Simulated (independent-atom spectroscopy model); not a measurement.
Simulated: angle-resolved photoelectron peak ratio of a uniform film on a substrate, with effective attenuation lengths from TPP-2M inelastic mean free paths (nominal band gaps) corrected for elastic scattering by the single-scattering albedo, Dirac-Hartree-Slater cross sections, magic-angle geometry in the dipole approximation. Angles are from the surface normal. Film NiO (6.58 g/cm³) on Si (2.33 g/cm³), photon energy 1486.7 eV, peaks Ni 2p3/2 (film) and Si 2s (substrate).

Attenuation lengths: 1.02 nm for the film peak in the film, 1.93 nm for the substrate peak in the film and 2.75 nm in the substrate.

Problem. The model is R = R∞·[1 − exp(−d/(L_f cos θ))]/exp(−d/(L_s cos θ)), with L_f and L_s the lengths of the film and substrate peaks in the film, and R∞ = 5.832 the ratio of the two bulk signals. How thick is the film?

| emission angle (°) | film/substrate ratio |
| --- | --- |
| 0 | 9.78 |
| 10 | 9.96 |
| 20 | 10.6 |
| 30 | 11.7 |
| 40 | 13.7 |
| 45 | 15.3 |
| 50 | 17.6 |
| 55 | 20.9 |

Solution. d = 1.5 nm. At normal emission 1 − exp(−d/L_f) = 0.771 and exp(−d/L_s) = 0.460, which gives R ≈ 9.78.
